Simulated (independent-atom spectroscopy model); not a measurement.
Simulated survey. Each area is atoms × Dirac-Hartree-Slater cross section × dipole angular factor (unpolarised light) × TPP-2M mean free path, with flat transmission and tabulated elemental binding energies, so there are no chemical shifts. The TPP-2M gap parameter is set to 0, which shortens the paths if the solid is an insulator. At this photon energy non-dipole terms are ignored and TPP-2M is extrapolated. Listed are full shells bound by more than 14 eV, with kinetic energy above 150 eV and area above 1 % of the strongest (a doublet is listed only if both partners pass the cuts on binding and kinetic energy, and then whole if its stronger partner passes 1 %); Auger lines and the 2s levels of N, O and F are left out, and shallow levels are bands in real solids. Conditions: photon energy 2984.3 eV, 60° between source and analyser; density 8.993 g/cm³.

**Question.** Every element of the compound shows at least one peak. Which elements are present, and in what ratio?

```
binding energy (eV)  relative intensity
               32.6                 4.4
               50.9                17.9
               55.7                 9.7
               58.7                 4.6
               87.1                10.8
              335.2                59.1
              340.5                41.4
              453.8                22.7
              460.2                11.8
              532.3               100.0
              559.9                52.6
              560.9                29.0
              671.6                46.7
```

In this model the signal per atom, relative to the largest, is 0.435 for the peak at 560.9, 1.00 for the peak at 532.3.

**Answer.** Ti₂Pd₃. Assignments: 32.6 Ti 3p, 50.9 Pd 4p3/2, 55.7 Pd 4p1/2, 58.7 Ti 3s, 87.1 Pd 4s, 335.2 Pd 3d5/2, 340.5 Pd 3d3/2, 453.8 Ti 2p3/2, 460.2 Ti 2p1/2, 532.3 Pd 3p3/2, 559.9 Pd 3p1/2, 560.9 Ti 2s, 671.6 Pd 3s. Intensity over signal per atom gives Ti 29.0/0.435 ≈ 67, Pd 100.0/1.00 ≈ 100, in the ratio 2 : 3.
